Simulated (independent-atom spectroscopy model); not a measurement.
## Ion backscattering of NaZn₄As₃

Material: NaZn₄As₃, density 5.128 g/cm³ (from a cell in the Crystallography Open Database). Calculated for a thin film: kinematic factor at the mean atomic weight, Rutherford cross section in the laboratory frame with L'Ecuyer screening, area = atoms × cross section. Energy loss, isotope splitting and nuclear resonances are left out, resolution is ideal, and atoms about as light as the ion give no peak.

Input settings:

```yaml
task: "rbs"
elements: ["Na", "Zn", "As"]
counts: [1, 4, 3]
density: 5.128   # g/cm^3
ion: "H"
ion_energy: 0.3   # MeV
scattering_angle: 120   # deg
```

Conditions: 0.3 MeV ¹H ions, scattering angle 120°.

```tsv
energy (keV)	assignment	relative intensity	kinematic factor	cross section (b/sr)
263.0	Na	3.4	0.8767	3.08
286.4	Zn	100.0	0.9548	22.7
288.1	As	90.6	0.9605	27.4
```

Q: How do the shares of the listed intensity compare with the atomic fractions?

A: Zn: 51.6 % of the intensity, 50.0 % of the atoms; As: 46.7 % of the intensity, 37.5 % of the atoms; Na: 1.7 % of the intensity, 12.5 % of the atoms. The Rutherford cross section grows roughly as Z².
